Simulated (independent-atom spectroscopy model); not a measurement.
NdGe₂Rh₂: microprobe k-ratios

Material: NdGe₂Rh₂, density 9.203 g/cm³ (from a cell in the Crystallography Open Database). Simulated microprobe data: single-scattering Monte Carlo (8000 tracks, Dirac elastic cross sections, Joy-Luo stopping), k-ratios against notional pure-element standards, absorption on the way out, no fluorescence or Coster-Kronig feeding. H to Be give no line.

Beam 25 keV at normal incidence, take-off angle 52.5°.

```
 line  mass share (%)  k-ratio  k / mass fraction  escaping fraction  mean depth (nm)
Nd Lα            29.1    0.263               0.90               0.84              390
Ge Lα            29.3    0.130               0.44               0.24              460
Rh Lα            41.6    0.348               0.84               0.63              430
```

Run: 1.3 s of CPU time on 1 thread of Intel(R) Xeon(R) Processor @ 2.60GHz (shared host), peak memory 0.87 GiB. The time includes the standards where they had not yet been cached.
